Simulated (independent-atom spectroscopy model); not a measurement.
# K₂TeBr₆: photoelectron survey

Material: K₂TeBr₆, density 3.634 g/cm³ (from a cell in the Crystallography Open Database). Peak areas are calculated for a homogeneous solid (computed cross sections, dipole angular factors, TPP-2M paths, tabulated binding energies of the elements, no chemical shifts). The TPP-2M gap parameter is set to 0, which shortens the paths if the solid is an insulator. Listed are full shells bound by more than 14 eV, with kinetic energy above 150 eV and area above 1 % of the strongest (a doublet is listed only if both partners pass the cuts on binding and kinetic energy, and then whole if its stronger partner passes 1 %); Auger lines and the 2s levels of N, O and F are left out, and shallow levels are bands in real solids.

Conditions: photon energy 1486.7 eV, 54.7° between source and analyser.

```csv
binding energy (eV),assignment,relative intensity
18.3,K 3p,4.0
27.0,Br 4s,6.1
34.8,K 3s,3.1
40.4,Te 4d5/2,11.6
41.9,Te 4d3/2,8.1
69.0,Br 3d5/2,53.8
70.0,Br 3d3/2,37.0
103.3,Te 4p,16.3
169.4,Te 4s,4.6
182.0,Br 3p3/2,100.0
189.0,Br 3p1/2,51.6
257.0,Br 3s,44.7
294.6,K 2p3/2,24.5
297.3,K 2p1/2,12.5
378.6,K 2s,20.6
573.0,Te 3d5/2,67.7
583.4,Te 3d3/2,46.4
820.8,Te 3p3/2,31.1
870.8,Te 3p1/2,14.1
1006.0,Te 3s,8.4
```

Task: How do the shares of the listed intensity compare with the atomic fractions?

Result: Br: 51.8 % of the intensity, 66.7 % of the atoms; Te: 36.8 % of the intensity, 11.1 % of the atoms; K: 11.4 % of the intensity, 22.2 % of the atoms. Subshell cross sections and mean free paths differ from peak to peak.
